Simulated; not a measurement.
# Sensitivity of the gradients in La4MgTi3O12 to the input

Cell: a computed structure from the Materials Project (it need not be an observed phase), atoms as given.

Space group R-3:H (No. 148); a = 5.6561, c = 27.6417 Å, γ = 120.00°.

| site | Wyckoff | site symmetry | x | y | z |
| --- | --- | --- | --- | --- | --- |
| La1 | 6c | 3. | 0.0000 | 0.0000 | 0.1338 |
| La3 | 6c | 3. | 0.0000 | 0.0000 | 0.2790 |
| Mg | 3b | -3. | 0.0000 | 0.0000 | 0.5000 |
| Ti6 | 3a | -3. | 0.0000 | 0.0000 | 0.0000 |
| Ti7 | 6c | 3. | 0.0000 | 0.0000 | 0.4072 |
| O9 | 18f | 1 | 0.0851 | 0.3283 | 0.4560 |
| O15 | 18f | 1 | 0.0959 | 0.3330 | 0.6263 |

One atom of each set is listed; the run and its k-mesh use a cell of 20 atoms with edges of 9.78, 9.78, 9.78 Å.

Reference run. Method: Kohn–Sham DFT, PBE, plane waves and PAW, scalar-relativistic, 420 eV cutoff, Γ-centred 7×7×7 k-points, Fermi–Dirac smearing 0.05 eV.

Q: The input is changed as follows: `total_charge`: not typed → -1; `scf.occupations.method`: fermi_dirac → gaussian; `scf.occupations.width`: 0.05 → 0.1. What happens to V_zz (10²¹ V/m²) and η?

A: 

```csv
site,V_zz reference,η reference,V_zz changed,η changed
La1,14.04,0.00,13.49,0.00
La3,7.41,0.00,8.09,0.00
Mg,-0.075,0.00,-0.13,0.00
Ti6,1.21,0.00,1.36,0.00
Ti7,1.63,0.00,1.44,0.00
O9,1.78,0.56,1.49,0.63
O15,-0.90,0.56,1.05,0.94
```

The largest change of V_zz along a kept axis is on La3, from 7.41 to 8.09. In per cent, |V_zz| changes by -4 to +9 on La (all sites that start above 2). On O15 the largest principal value lies along another axis in the second run, so the two V_zz can't be compared directly. The changed cell holds a charge of -1 on a uniform background, so it isn't the neutral crystal. It has an odd number of electrons and no spin polarisation, so the extra carrier is shared by both spins and spread out, where a real one carries spin and can localise. At these positions the changed run has forces up to 0.4 eV/Å, so its atoms aren't at their own equilibrium. SCF iterations: 9 and 11.

On the reference run: With no gap above 0.1 eV, as in a metal, the gradients can converge slowly in k. Without spin–orbit coupling (the program notes it for La) the gradients can shift by some per cent, and by up to a factor of two, as the program warns. Semilocal functionals can leave a metal where correlation in the d or f shell opens a gap in the real compound, and that would change the values at and beside Ti.

Cost: of two timed runs behind this (inputs of 20 atoms), the shorter took 76 s of wall time and the longer 1.9 min, on 2 threads of Intel Xeon Platinum 8259CL (Skylake/Cascade Lake). Launch command: `dft run input.yaml --threads 2 --pin off --max-ram 5120MiB --backend cpu --events-out ev --progress --plain --runs-dir out`. The hosts were shared, so the times are rough. The program was a development build.
